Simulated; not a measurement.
## Computed energy against volume: GaAs (space group I-4m2)

GaAs (space group I-4m2)

```cif
data_AsGa
_chemical_formula_sum 'Ga1 As1'
_space_group_name_H-M_alt 'P 1'
_space_group_IT_number 1
_cell_length_a 3.86403
_cell_length_b 3.86403
_cell_length_c 3.86403
_cell_angle_alpha 97.709
_cell_angle_beta 97.694
_cell_angle_gamma 137.052
loop_
_space_group_symop_operation_xyz
  'x, y, z'
loop_
_atom_site_label
_atom_site_type_symbol
_atom_site_fract_x
_atom_site_fract_y
_atom_site_fract_z
_atom_site_occupancy
Ga1 Ga 0.65207 0.15207 0.50000 1
As1 As 0.90241 0.90241 0.00000 1
```

This relaxed cell (volume V₀) is scaled evenly in all directions, its shape held. The atoms relax within the cell's symmetry.

All values below come from PBEsol (plane waves to 420 eV, PAW, scalar-relativistic). k mesh 19×19×19 (Γ-centred), Fermi-Dirac smearing 0.05 eV. E stands for the smeared free energy. Compression counts positive. With the shape held, the modulus is that of even scaling; a crystal free to change shape is softer. GaAs was relaxed with its symmetry unable to fall. The relaxation of GaAs began in Imm2 and ended in this group. This structure of GaAs comes from the Materials Project and wasn't matched to a measured cell, so whether it has been observed is unchecked; the measured ambient cells at hand have space group No. 216. The zero of ΔE is the relaxed starting cell.

```
V (Å³/cell)  ΔE (meV/atom)  P (GPa)
-----------  -------------  -------
30.73                  158     20.5
31.70                  103     15.6
32.68                   62     11.5
33.65                   33      7.9
34.63                   14      4.8
35.60                    3      2.2
36.58                    0     -0.1
37.55                    3     -2.0
38.53                   12     -3.6
39.51                   25     -5.1
40.48                   43     -6.3
41.46                   63     -7.4
42.43                   87     -8.3
```

What the scan shows:

```yaml
pressure_at_the_smallest_volume: 20.5 GPa
energy_cost_of_the_largest_compression: 158 meV/atom
energy_cost_of_the_largest_expansion: 87 meV/atom
Bulk modulus at fixed cell shape B₀ (third-order Birch-Murnaghan fit): 78.5 GPa
Pressure derivative B₀′ (fit): 4.7
equilibrium_volume_of_the_fit: 18.28 Å³/atom
Pressure for 5 % compression (fit): 4.5 GPa
```

(Under strain, the slope of the energy per volume gives the stress and its curvature an elastic modulus.)
